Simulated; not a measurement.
## Data sheet: NaNbO$_{3}$ (DFT)

NaNbO$_{3}$:
```cif
data_NaNbO3
_chemical_formula_sum 'Na1 Nb1 O3'
_space_group_name_H-M_alt 'Pm-3m'
_space_group_IT_number 221
_space_group_name_Hall '-P 4 2 3'
_cell_length_a 3.97618
_cell_length_b 3.97618
_cell_length_c 3.97618
_cell_angle_alpha 90.000
_cell_angle_beta 90.000
_cell_angle_gamma 90.000
loop_
_atom_site_label
_atom_site_type_symbol
_atom_site_symmetry_multiplicity
_atom_site_Wyckoff_symbol
_atom_site_fract_x
_atom_site_fract_y
_atom_site_fract_z
_atom_site_occupancy
Na1 Na 1 a 0.00000 0.00000 0.00000 1
Nb1 Nb 1 b 0.50000 0.50000 0.50000 1
O1 O 3 c 0.00000 0.50000 0.50000 1
```

Space group Pm-3m (No. 221), cubic perovskite; conventional cell a = 3.9762 Å, b = 3.9762 Å, c = 3.9762 Å, α = 90.00°, β = 90.00°, γ = 90.00°.

Method: PBE in a plane-wave PAW code. Structure relaxed to zero pressure with the same functional. Other levels are named where they apply.

Cell and energy:

```
Item                                                          Result
-----------------------------------------------------  -------------
Volume per atom                                             12.57 Å³
Density                                                   4.33 g/cm³
Formation energy from the elements (no fitted shifts)  -2.47 eV/atom
```

Electronic structure:

```
Item                                                                                                                           Value
-------------------------------------------------------------------------  ---------------------------------------------------------
Band gap                                                                                                          1.65 eV (indirect)
Valence-band maximum                                                                                                            at R
Conduction-band minimum                                                                                                         at Γ
Smallest direct gap on the standard path                                                                                     2.42 eV
Electron effective mass, band 1 of 3 at the edge                             14 along [100], 0.60 along [110], 0.45 along [111] (mₑ)
Electron effective mass, band 2 of 3 at the edge                           0.27 along [100], 0.48 along [110], 0.38 along [111] (mₑ)
Electron effective mass, band 3 of 3 at the edge                           0.27 along [100], 0.27 along [110], 0.38 along [111] (mₑ)
Electron effective mass with spin–orbit coupling, band 1 of 2 at the edge  0.78 along [100], 0.53 along [110], 0.43 along [111] (mₑ)
Electron effective mass with spin–orbit coupling, band 2 of 2 at the edge  0.27 along [100], 0.32 along [110], 0.37 along [111] (mₑ)
HSE06 gap on the PBE cell                                                                                                    2.90 eV
Gap with spin–orbit coupling                                                                                                 1.61 eV
```

Mechanics:

```
Quantity                                                                       Value
--------------------------------------------  --------------------------------------
Bulk modulus (Birch–Murnaghan fit)                                           181 GPa
Pressure derivative B′                                                           4.4
Elastic constants (relaxed ions, GPa)              C11 = 403, C12 = 71.2, C44 = 74.6
Mechanical stability                          stable (all eigenvalues of C positive)
Hill bulk and shear moduli                                           182 and 103 GPa
Young's modulus                                                              261 GPa
Poisson's ratio                                                                 0.26
Debye temperature from the elastic constants                                   695 K
```

Dielectric response:

```
Quantity                                                          Value
----------------------------------------  -----------------------------
Electronic dielectric constant ε∞ (DFPT)                           6.13
Born charges (a third of the trace)       Na +1.13, Nb +9.52, O -3.55 e
```

Phonons:

```
Property                                                                       Value
--------------------------------------------------  --------------------------------
Highest zone-centre frequency (without LO–TO term)                          510 cm⁻¹
Zone-centre stability                               unstable, softest mode 200i cm⁻¹
Dynamical stability on the path                          unstable, down to 204i cm⁻¹
```

Charges:

```
Quantity                              Result
-------------  -----------------------------
Bader charges  Na +0.90, Nb +2.78, O -1.23 e
```

This is a known high-temperature phase of the composition, computed here at zero pressure and temperature. The cell was relaxed with PBE under the symmetry of its start. The run is not spin-polarised. The references are the lowest solids computed at this level, not always the standard phases (solids in place of the gases). Spin–orbit coupling is left out wherever it is not named.

Potentials: the later of the program's two PAW sets.
